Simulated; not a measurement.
Here is the system:

ZnSiP2:
Space group I-42d (No. 122); a = b = 5.3060 Å, c = 10.3814 Å, α = β = γ = 90.00°

```csv
atom,site,symmetry,x,y,z
Zn,4a,-4..,0.0000,0.0000,0.0000
Si,4b,-4..,0.0000,0.0000,0.5000
P,8d,.2.,0.2500,0.2371,0.3750
```
(The calculation used a cell of 8 atoms; values per cell refer to that cell.)

This is the LDA-relaxed structure.

### Question
All from LDA (plane waves, PAW), unless another level is named. Predict the band gap.

### Answer
1.11 eV (direct).

### Question
Predict the hole effective mass.

### Answer
0.17, 0.36, 0.36 mₑ (principal values).

### Question
Next, the formation energy from the elements (no fitted shifts)?

### Answer
-0.33 eV/atom.

### Question
Give the weight of the valence-edge state by species (Voronoi cells).

### Answer
P 72 %, Si 14 %, Zn 13 %.

The LDA relaxation kept the symmetry of its start. The references are the lowest solids computed at this level, not always the standard phases.

Potentials: the later of the program's two PAW sets.
